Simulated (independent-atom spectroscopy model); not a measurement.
**La₄CdNi: ion backscattering**

Material: La₄CdNi, density 6.809 g/cm³ (from a DFT-relaxed cell). Calculated for a thin film: kinematic factor at the mean atomic weight, Rutherford cross section in the laboratory frame with L'Ecuyer screening, area = atoms × cross section. Energy loss, isotope splitting and nuclear resonances are left out, resolution is ideal, and atoms about as light as the ion give no peak.

Conditions: 3 MeV ⁷Li ions, scattering angle 160°.

| energy (keV) | assignment | relative intensity | kinematic factor | cross section (b/sr) |
| --- | --- | --- | --- | --- |
| 1882 | Ni | 5.9 | 0.6275 | 1.05 |
| 2354 | Cd | 17.7 | 0.7847 | 3.12 |
| 2466 | La | 100.0 | 0.8219 | 4.40 |

Task: How do the shares of the listed intensity compare with the atomic fractions?

Result: La: 80.9 % of the intensity, 66.7 % of the atoms; Cd: 14.3 % of the intensity, 16.7 % of the atoms; Ni: 4.8 % of the intensity, 16.7 % of the atoms. The Rutherford cross section grows roughly as Z².
